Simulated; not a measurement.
C:
```
CELL_PARAMETERS angstrom
      2.59235     0.00000     0.00000
     -1.29618     2.24504     0.00000
      0.00000     0.00000     2.78298
ATOMIC_POSITIONS crystal
  C  0.50000 0.00000 0.00000
  C  0.00000 0.50000 0.66667
  C  0.50000 0.50000 0.33333
```

Cartesian axes are those of the cell as given.

Question: Give the proper piezoelectric stress tensor with relaxed ions from plane-wave PAW PBEsol.

Answer: In C/m², rows x, y, z, Voigt columns; mesh uncertainty up to 0.01.
```
 0.00   0.00   0.00   0.12   0.00   0.00
 0.00   0.00   0.00   0.00  -0.12   0.00
 0.00   0.00   0.00   0.00   0.00   0.00
```

The elastic tensor of the same run (GPa):

```
1200  87.7  71.0   0.0   0.0   0.0
87.7  1200  71.0   0.0   0.0   0.0
71.0  71.0  1170   0.0   0.0   0.0
 0.0   0.0   0.0   554   0.0   0.0
 0.0   0.0   0.0   0.0   554   0.0
 0.0   0.0   0.0   0.0   0.0   557
```

Question: Convert to strain constants d = e·S.

Answer: In pC/N:
```
 0.0   0.0   0.0   0.2   0.0   0.0
 0.0   0.0   0.0   0.0  -0.2   0.0
 0.0   0.0   0.0   0.0   0.0   0.0
```

Space group P6_222. The start of the workflow was typed in or built on a structure type; neither database checked (COD, Materials Project) lists it. It is not the phase usual at ambient conditions (space group No. 194, 227). Symmetry was held in the PBEsol relaxation; phonons on a q-mesh show no instability.

Potentials: the earlier of the program's two PAW sets. The files were generated under PBE; for other functionals the program regenerates the frozen cores, and for LDA and PBEsol the local potential too.
